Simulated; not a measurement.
CsGdS₂ in space group R-3m (No. 166; Cs on 3a, Gd on 3b, S on 6c) under volume change, the unnamed program at the r²SCAN level (PAW), shape and atoms relaxed at each volume.

```tsv
V (Å³/atom)	E − E(relaxed) (meV/atom)	P (GPa)	gap on the k-mesh (eV)
27.167	38.9	5.05	2.01
28.062	16.3	3.10	2.11
28.958	3.9	1.42	2.18
29.854	0.0	0.00	2.25
30.749	3.5	-1.21	2.31
31.645	13.1	-2.24	2.37
```

Problem. What does a third-order Birch–Murnaghan fit give for V₀, B₀ and B′?

Solution. V₀ = 29.86 Å³/atom, B₀ = 43.7 GPa, B′ = 4.3.

Problem. How does the gap respond to pressure near equilibrium?

Solution. dE_g/d ln V ≈ 2.2 eV, so dE_g/dP = −(dE_g/d ln V)/B₀ ≈ -49 meV/GPa (for the gap sampled on this mesh).

The workflow started from a Materials Project entry (that database holds measured and hypothetical structures alike); the Crystallography Open Database files this formula in space group No. 166, but the cells were not matched. Its standing as an ambient phase is unchecked. The r²SCAN relaxation kept the symmetry of its start; whether a distortion lowers the energy is not shown. All rows are for ferromagnetic order, which is not the lowest found: of 4 collinear orders compared on coarse meshes, two antiferromagnetic ones came out about 0.5 meV/atom lower, with wider gaps (2.54 eV against 2.31 eV on those meshes). Caveat: open 4f shells can settle in a state that is not the lowest. Other orbital occupations within this spin state were not tried. No Hubbard U is applied. Spin–orbit coupling is left out wherever it is not named.

Potentials: the later of the program's two PAW sets.
